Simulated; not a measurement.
TbCl: balancing the decomposition

These are results of an electronic-structure code, DFT PBE, scalar-relativistic, plane waves, PAW, and for the lanthanide a 4f-in-core norm-conserving potential, not measurements. All cells share a 690 eV cutoff and Γ-centred k meshes spaced at most about 0.3 Å⁻¹ (about 0.25 or finer for metals, 2π included). No spin polarisation.

The zero of energy is the elements' standard structures at the same level (Cl₂ as a molecule); no fitted shifts are applied.

These are static total energies at zero pressure.

A trial structure of TbCl (reached from: random cell; relaxed: space group P6/mmm (No. 191), a = 3.724 Å, c = 5.246 Å) has a formation energy of -1.175 eV/atom. At its composition the lowest mixture among the elements and 2 reference phases computed alike (others may be missing) consists of these:

```json
{"phase": "Tb (solid)", "source": "element", "ΔE_f (eV/atom)": "0.000"}
{"phase": "Tb2Cl3 (C2/m)", "source": "Materials Project", "ΔE_f (eV/atom)": "-1.875"}
```

Question: Write the balanced decomposition and find its energy per atom, per formula unit and per mole of formula units.

Answer: Balancing Tb and Cl gives 3 TbCl → Tb + Tb2Cl3. The left side holds 6 atoms, and the products take 1/6 (Tb) and 5/6 (Tb2Cl3) of them. The mixture therefore lies at 1/6 × (0.000) + 5/6 × (-1.875) = -1.563 eV/atom. The reaction energy is -1.563 − (-1.175) = -0.388 eV/atom. Times 2 atoms that is -0.776 eV per TbCl, and times 96.485 it is -75 kJ per mole of TbCl. Decomposition is downhill, so the trial structure is unstable against this mixture.

The lanthanide is trivalent by construction, without f bands, f moments or other valences. The reference runs of the other elements, and any phases without the lanthanide, used 420 eV, which shifts energies against them by under 10 meV/atom. The lanthanide's reference is the lowest of its hcp, dhcp and fcc cells.
